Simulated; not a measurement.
**Energy over volume and axial ratio for Mg2Si (antifluorite type, space group Fm-3m)**

Mg2Si (antifluorite type, space group Fm-3m)

Space group Fm-3m (No. 225); a = b = c = 6.3379 Å, α = β = γ = 90.00°

| atom | site | symmetry | x | y | z |
|---|---|---|---|---|---|
| Si | 4a | m-3m | 0.0000 | 0.0000 | 0.0000 |
| Mg | 8c | -43m | 0.2500 | 0.2500 | 0.2500 |
(The calculation used a cell of 3 atoms; values per cell refer to that cell.)

Two coordinates are scanned: the volume, and the ratio of the stretch along z (the conventional c axis) to the stretch across it. Atoms keep their fractional coordinates.

Method: r2SCAN (plane waves to 500 eV, PAW, scalar-relativistic). k mesh 9×9×9 (Γ-centred), Fermi-Dirac smearing 0.05 eV. E stands for the smeared free energy. Compression counts positive. Mg2Si was relaxed with its symmetry unable to fall. The zero of ΔE is the relaxed starting cell.

ΔE (meV/atom), with V/V₀ across and (c/a)/(c/a)₀ down:

```csv
(c/a)/(c/a)₀ \ V/V₀,0.960,0.980,1.000,1.020,1.040
0.920,38.6,33.4,31.6,32.9,36.9
0.960,14.3,9.3,7.7,9.1,13.3
1.000,6.6,1.6,0.0,1.5,5.8
1.040,13.9,8.8,7.2,8.6,12.9
1.080,34.8,29.6,27.9,29.2,33.3
```

σzz (GPa), with V/V₀ across and (c/a)/(c/a)₀ down:

```
(c/a)/(c/a)₀ \ V/V₀  0.960  0.980  1.000  1.020  1.040
-------------------  -----  -----  -----  -----  -----
0.920                 8.62   7.12   5.74   4.48   3.33
0.960                 5.56   4.14   2.84   1.66   0.59
1.000                 2.58   1.23   0.00  -1.10  -2.11
1.040                -0.33  -1.61  -2.76  -3.80  -4.73
1.080                -3.18  -4.38  -5.46  -6.43  -7.29
```

Read from the data:

The shear modulus C′ = (C11 − C12)/2 (fit, atoms clamped) comes out as 53 GPa. Lowest place on the grid: V/V₀ = 1.000, (c/a)/(c/a)₀ = 1.000 (0.0 meV/atom). Highest place on the grid: V/V₀ = 0.960, (c/a)/(c/a)₀ = 0.920 (38.6 meV/atom).

(A scan under strain: stresses follow from slopes of the energy per volume, elastic moduli from its curvatures.)
